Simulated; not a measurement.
A plane-wave DFT run (scalar-relativistic PAW potentials unless the input names others): input and command.

```yaml
crystal:
  lattice:
    - [11.2, 0.0, 0.0]
    - [0.0, 12.72, 0.0]
    - [0.0, 0.0, 2.37024976]
  atoms:
    - { symbol: Sc, position: [0.4317757064, 0.3034829286, 0.0] }
    - { symbol: Sc, position: [0.4486514769, 0.5, 0.0] }
    - { symbol: Sc, position: [0.4317757064, 0.6965170714, 0.0] }
    - { symbol: Sc, position: [0.6773581545, 0.5, 0.0] }
    - { symbol: Zn, position: [0.3146890257, 0.411315348, 0.5] }
    - { symbol: Zn, position: [0.3146890257, 0.588684652, 0.5] }
    - { symbol: Zn, position: [0.5726165026, 0.3843754383, 0.5] }
    - { symbol: Zn, position: [0.5726165026, 0.6156245617, 0.5] }
basis:
  ecutwfc: 420
kpoints:
  mp_grid: { grid: [1, 1, 10] }
hamiltonian:
  xc: pbesol
scf:
  occupations: { method: gaussian, width: 0.05 }
  max_iter: 100
output:
  forces: true
  eigenvalues: true
  stress: true
```

```bash
dft run input.yaml --threads 4 --pin off --max-ram 9216MiB --backend cpu --events-out ev --progress --plain --runs-dir out
```

Abridged log:
```
Basis set: ecut = 420 eV, 6549 PW (Γ), exchange–correlation on 150×180×32 points (8 copies of the dense FFT grid, shifted against one another)
Bands: 56, of which v1, the nominal top of the filled ones, is band 46 counted from 1 (45 counted from 0)
Symmetry: 4 space group operations
k-points: 6 of 10
SCF iter   1: F=—  HF=-21545.962642 eV  |F-HF|=—  |Δ(HF+E_count)|=         —  Δρ=1.34e-2  dr2=2.32e0  ethr=1.77e-3  ⟨swp⟩=11.3  Hψ=1873  notcnv=0  defer=1
SCF iter   2: F=—  HF=-21545.926392 eV  |F-HF|=—  |Δ(HF+E_count)|=   3.63e-2  Δρ=1.45e-2  dr2=1.14e0  ethr=1.77e-3  ⟨swp⟩=3.0  Hψ=652  notcnv=0  defer=16
SCF iter   3: F=—  HF=-21545.758364 eV  |F-HF|=—  |Δ(HF+E_count)|=   1.68e-1  Δρ=4.33e-3  dr2=6.81e-2  ethr=1.24e-3  ⟨swp⟩=2.2  Hψ=545  notcnv=0  defer=16
SCF iter   4: F=—  HF=-21545.751657 eV  |F-HF|=—  |Δ(HF+E_count)|=   6.71e-3  Δρ=3.11e-3  dr2=3.12e-2  ethr=7.40e-5  ⟨swp⟩=3.0  Hψ=838  notcnv=0  defer=15
automatic band count: iteration 4 solves 55 bands in place of 56: the levels show a gap, and the empty bands left out lie too high to hold charge; the band table lists the bands solved (type scf.n_extra_bands for more)
SCF iter   5: F=—  HF=-21545.746370 eV  |F-HF|=—  |Δ(HF+E_count)|=   5.29e-3  Δρ=8.58e-4  dr2=4.84e-3  ethr=3.39e-5  ⟨swp⟩=2.0  Hψ=562  notcnv=0  defer=17
SCF iter   6: F=—  HF=-21545.746796 eV  |F-HF|=—  |Δ(HF+E_count)|=   4.26e-4  Δρ=3.34e-4  dr2=8.36e-4  ethr=5.26e-6  ⟨swp⟩=2.0  Hψ=546  notcnv=0  defer=11
automatic band count: iteration 6 solves 54 bands in place of 55: the levels show a gap, and the empty bands left out lie too high to hold charge; the band table lists the bands solved (type scf.n_extra_bands for more)
SCF iter   7: F=—  HF=-21545.746852 eV  |F-HF|=—  |Δ(HF+E_count)|=   5.67e-5  Δρ=1.41e-4  dr2=1.21e-4  ethr=9.09e-7  ⟨swp⟩=2.2  Hψ=548  notcnv=0  defer=11
SCF iter   8: F=—  HF=-21545.746889 eV  |F-HF|=—  |Δ(HF+E_count)|=   3.71e-5  Δρ=6.71e-5  dr2=3.04e-5  ethr=1.32e-7  ⟨swp⟩=4.0  Hψ=788  notcnv=0  defer=11
SCF iter   9: F=—  HF=-21545.746820 eV  |F-HF|=—  |Δ(HF+E_count)|=   6.97e-5  Δρ=3.46e-5  dr2=4.61e-6  ethr=3.30e-8  ⟨swp⟩=2.2  Hψ=497  notcnv=0  defer=11
SCF iter  10: F=—  HF=-21545.746820 eV  |F-HF|=—  |Δ(HF+E_count)|=   3.56e-7  Δρ=1.48e-5  dr2=6.47e-7  ethr=5.01e-9  ⟨swp⟩=3.5  Hψ=619  notcnv=0  defer=11
SCF iter  11: F=—  HF=-21545.746821 eV  |F-HF|=—  |Δ(HF+E_count)|=   5.89e-7  Δρ=5.05e-6  dr2=1.51e-7  ethr=7.03e-10  ⟨swp⟩=2.7  Hψ=593  notcnv=0  defer=11
SCF iter  12: F=-21545.746821 eV  HF=-21545.746821 eV  |F-HF|=1.70e-8  |Δ(HF+E_count)|=   1.16e-7  Δρ=3.63e-6  dr2=3.86e-8  ethr=1.09e-10  ⟨swp⟩=14.2  Hψ=1722  notcnv=0
SCF 1 converged in 12 iterations: F = -21545.746821 eV  dr2 = 3.86e-8
SCF converged after 12 iterations
Free energy (F): -21545.746821 eV
Harris-Foulkes:  -21545.746821 eV  (|F-HF|=1.70e-8)
Internal energy: -21545.741266 eV  (E = F + TS)
E sigma→0 (E₀):  -21545.744043 eV
Entropy (-TS):   -0.005555 eV (-0.694 meV/atom)
Fermi energy:    2.599933 eV
--- Forces (eV/Å), atoms counted from 1 ---
  atom   1  Sc    -0.96310385    -9.11959514     0.00000000
  atom   2  Sc     2.46678484     0.00000000     0.00000000
  atom   3  Sc    -0.96310385     9.11959514     0.00000000
  atom   4  Sc     8.61507868     0.00000000     0.00000000
  atom   5  Zn    -9.37800778    -1.63273475     0.00000000
  atom   6  Zn    -9.37800778     1.63273475     0.00000000
  atom   7  Zn     4.80011903    -5.07582244     0.00000000
  atom   8  Zn     4.80011903     5.07582244     0.00000000
--- Stress (GPa, compression-positive) ---
       30.279510       0.000000       0.000000
        0.000000      30.456290       0.000000
        0.000000       0.000000      33.365907
  P = ⅓ Tr σ = 31.3672 GPa (313.672 kbar)
```

Question: The run was meant for a cell not far from equilibrium. Find the fault.

Answer: The fault is a lattice far too small (lattice vectors times 0.800). Setting it back cures it. The run converged all the same, with an energy at zero smearing 2.3 eV/atom above the reference's, pressure 31.37 GPa (averaged over a cell that holds vacuum), largest force 9.519 eV/Å, no gap on the mesh, so convergence alone doesn't show that an input is right. A reference run of the cell with lattice vectors 14.0000 0.0000 0.0000; 0.0000 15.9000 0.0000; 0.0000 0.0000 2.9628 Å and the atoms in their places converged, and the end of its own relaxation has pressure 0.01 GPa (averaged over a cell that holds vacuum), largest force 0.015 eV/Å, no gap on the mesh.

The run took 5.3 s on 4 threads of Intel(R) Xeon(R) Platinum 8375C CPU @ 2.90GHz (Ice Lake) (shared host), peak memory 0.81 GiB.